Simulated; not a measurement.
## NdS2 and its competing phases

Theory: DFT PBE, scalar-relativistic, plane waves, PAW, and for the lanthanide a 4f-in-core norm-conserving potential. All cells share a 660 eV cutoff and Γ-centred k meshes spaced at most about 0.3 Å⁻¹ (about 0.25 or finer for metals, 2π included). No spin polarisation.

Energies over the elements count from the elements' standard structures at the same level, with no fitted energy shifts.

All energies are static (0 K, no zero-point motion). In NdS2 P4/mmm an odd number of valence electrons (the lanthanide is held trivalent, its 4f shell in the core) allows no gap without spin; another valence of the lanthanide, a larger cell or a magnetic state could open one. The reference form of S is held partly by dispersion forces, which this level lacks.

The competitors are the elements and 5 reference phases of this chemical system (from databases or known types: Nd10S19, Nd2S3, Nd3S4, NdS, NdS2), relaxed at the same level; other known phases may be missing.

The candidate was reached from: random cell.

```
Nd S
1.0
     4.47819    0.00000    0.00000
     0.00000    4.47819    0.00000
     0.00000    0.00000    3.76185
Nd S
1 2
Cartesian
  2.2391 2.2391 1.8809
  2.2391 0.0000 0.0000
  0.0000 2.2391 0.0000
```

Task: Into what would it decompose?

Result: Its formation energy is -1.369 eV/atom. The lowest competing mixture at this composition is this:

| phase | space group | source | share of atoms | ΔE_f (eV/atom) |
| --- | --- | --- | --- | --- |
| S | - | element | 0.0333 | -0.0011 |
| Nd10S19 | P4_2/n (No. 86) | Materials Project | 0.9667 | -1.805 |

The lowest database cell of S (-0.0011) lies slightly below the reference, hence the non-zero entry.

The mixture lies at -1.745 eV/atom, and the candidate lies 0.38 eV/atom above it. The candidate matches no cell in the subsets of the Crystallography Open Database and the Materials Project at hand. The margin is far too high for a likely synthesis. The Crystallography Open Database lists this formula in another space group (No. 129, 227).

The lanthanide is trivalent by construction, without f bands, f moments or other valences. The reference runs of the other elements, and any phases without the lanthanide, used 420 eV, which shifts energies against them by under 10 meV/atom. The lanthanide's reference is the lowest of its hcp, dhcp and fcc cells.
